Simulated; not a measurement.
LiTiSe2:
```
CELL_PARAMETERS angstrom
      3.55412     0.00000     0.00000
     -1.77706     3.07796     0.00000
      0.00000     0.00000     6.33533
ATOMIC_POSITIONS crystal
  Se 0.66667 0.33333 0.75414
  Ti 0.00000 0.00000 0.00000
  Se 0.33333 0.66667 0.24586
  Li 0.00000 0.00000 0.50000
```

Relaxed with PBE+D3(BJ).

Question: Map the electron localisation function on the plane through (0.667, 0.333, 0.754) spanned by u = [0, 0, 1] and v = [1, -1, 0] in lattice vectors, from the unnamed program at the PBE+D3(BJ) level (PAW).

Answer: x is the fraction of u, y of v (the angle between them is 90°; rows are the nearest grid lines); atoms in the plane: Se at (0.00, 0.00), Ti at (0.25, 0.33), Se at (0.49, 0.67), Li at (0.75, 0.33).
```
| .-*##*+-..            .=*%%%#=. |
|.:=*##*+-..            .-*#%%#+:.|
|**####*=:..::-----::.   :=##%%##*|
|#####*+-:::-=++++++=-:. .:+######|
|####*+-:::-+**#####**=:. .-+*####|
|===--:..:=*#######%%%#*-.  .:--==|
|........-+*###*++*#%%%#=:     ...|
|      .:-+*##*=::-*%%%#+:        |
|      .:-+*##*-..:+#%%#*-.       |
|      ..-+*##*+--=*%%%#+:        |
|       .:=*####**##%%%#+:        |
|....     .:=*#%%%%%%#*=.      ...|
|....  ......-*######*-.      ....|
|... .=*****-..:-==-:   :=:    ...|
|.. .-**=-+*+: ..::.   +@@@-   ...|
|.. .=*=. .+*-  ....  .@@@@#   ...|
|.. .-*+-.-*+:  ....   #@@@+   ...|
|-:..:+**+**=. .....   .+#=   .---|
|++-..:=+*+=:  .....         :=+++|
|%%##+:.      ......      .=*###%%|
|%%%##+-.    .....       .-*#%%%%%|
|*#####+-..   .          :+#%%%##*|
|.:=*##*+-..            .-*#%%#+:.|
| .-*##*+-..            .=*%%%#=. |
```
Scale: ten equal steps from 0.015 (start of ' ') to 0.990 (end of '@'), in the order ' .:-=+*#%@'; x runs from 0.000 to 1.00, y from 0.000 (bottom) to 1.00 (top).

The density is the valence pseudo-density with augmentation charge, so density and ELF within about 1 Å of a nucleus are not all-electron values.

Space group P-3m1. The cell is a constructed one: a structure type filled with these elements; the Crystallography Open Database copy checked does not list it. Whether it is the stable phase at ambient conditions was not checked. The cell was relaxed with PBE+D3(BJ) under the symmetry of its start; of distortions, only those at the zone centre were tested. The run is not spin-polarised.

Potentials: the later of the program's two PAW sets.
